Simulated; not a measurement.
Q: Monolayer ZrGe2P4 (MA2Z4 (octahedral core, outer Z over the far inner Z)-type, P-3m1 in the vacuum cell, 7 atoms) is relaxed with DFT-r²SCAN+D4 with PAW potentials. What in-plane lattice and thickness result?

A: a = 3.685 Å; 9.61 Å between the outermost nuclei.

Electronic character: metallic. Work function: 5.12 eV. Gap with spin–orbit coupling: none. Bader charges: P -1.15 to -0.52, Ge +0.75, Zr +1.84 e.

The layer was typed in or built on a layer type; whether it exists free-standing was not checked. The r²SCAN+D4 relaxation kept the symmetry of its start; whether a distortion lowers the energy is not shown. The run is not spin-polarised. Scalar-relativistic: spin–orbit coupling is off unless named, which matters more the heavier the elements.

Potentials: the later of the program's two PAW sets.
